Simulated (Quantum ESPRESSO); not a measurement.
## Quadrupole interaction in H₄NCl (changed cell)

```
ClH4N
1.0
    3.80860     0.00000     0.00000
    0.00000     3.80860     0.00000
    0.00000     0.00000     3.80860
H N Cl
4 1 1
Direct
  0.15067   0.15067   0.84933
  0.15067   0.84933   0.15067
  0.84933   0.84933   0.84933
  0.84933   0.15067   0.15067
  0.00000   0.00000   0.00000
  0.50000   0.50000   0.50000
```
The cell was made here from a computed Materials Project entry: H1 and its equivalents moved by 0.04 Å along (-0.58, -0.58, 0.58), space group kept. The parent is H4NCl in P-43m; whether this form has been observed was not checked. Stability against distortions was not tested.

Principal values are ordered |Vxx| ≤ |Vyy| ≤ |Vzz|, η = (Vxx − Vyy)/Vzz, and C_Q = eQVzz/h is given by its size. Cores are frozen. Against all-electron runs on small test molecules, this scheme's |Vzz| missed by −3 to +1 % on H.

Quadrupole moments taken as inputs (sizes, barn, from the tables of PySCF and pymatgen): ²H 0.00286, ¹⁴N 0.0204, ³⁵Cl 0.0817.

Question: What do the calculations give at each independent site (field gradients by PBE PAW (JTH datasets; density from pw.x of a modified build of Quantum ESPRESSO, gradients reconstructed from it by a script), 30 Ha, k-mesh 6×6×6 through Γ)?

Answer: 
```
site                  site symmetry  Vzz (a.u.)   η_Q  ∣C_Q∣ (MHz)
--------------------  -------------  ----------  ----  -----------
H (atoms 1, 2, 3, 4)             3m       0.385  0.00    0.26 (²H)
N (atom 5)                     -43m           0     –      0 (¹⁴N)
Cl (atom 6)                    -43m           0     –     0 (³⁵Cl)
```
